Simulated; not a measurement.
CaI4 and its competing phases

Computed with DFT PBE, scalar-relativistic, plane waves, PAW. All cells share a 420 eV cutoff and Γ-centred k meshes spaced at most about 0.3 Å⁻¹ (about 0.25 or finer for metals, 2π included). No spin polarisation.

Energies over the elements count from the elements' standard structures at the same level, with no fitted energy shifts.

These are static total energies at zero pressure. No dispersion correction is applied, so the spacing and binding between layers, chains or molecules are poorly described (CaI2 P-3m1). These runs have no spin–orbit coupling, which can matter for I. A magnetic state wasn't ruled out in cells without spin, among them CaI4 p4/mmm. The reference form of I is held partly by dispersion forces, which this level lacks.

The competitors are the elements and 1 reference phase of this chemical system (from databases or known types: CaI2), relaxed at the same level; other known phases may be missing.

The candidate was reached from: ordered sheet of the NdI2 type. This is a two-dimensional sheet: the third axis spans vacuum and isn't periodic.

```xyz
5
Lattice="3.5988 -3.5988 0.0000 3.5988 3.5988 0.0000 0.0000 0.0000 32.1292" Properties=species:S:1:pos:R:3 pbc="T T F"
Ca    3.5988    0.0000    9.0000
I     1.7994    1.7994   11.0685
I     1.7994   -1.7994   11.0685
I     1.7994    1.7994    6.9314
I     1.7994   -1.7994    6.9314
```

The lowest competing mixture at this composition:

```json
{"phase": "I", "space group": "-", "source": "element", "share of atoms": "0.4000", "ΔE_f (eV/atom)": "-0.0001"}
{"phase": "CaI2", "space group": "P-3m1 (No. 164)", "source": "Materials Project", "share of atoms": "0.6000", "ΔE_f (eV/atom)": "-1.650"}
```

The lowest database cell of I (-0.0001) lies slightly below the reference, hence the non-zero entry.

Question: What are the hull's energy here, the candidate's formation energy and its margin?

Answer: The hull lies at -0.990 eV/atom, the weighted sum of the last column. The candidate has -0.748 eV/atom, which is 0.24 eV/atom above it. The rivals are bulk phases, so the margin includes the cost of making a free sheet.
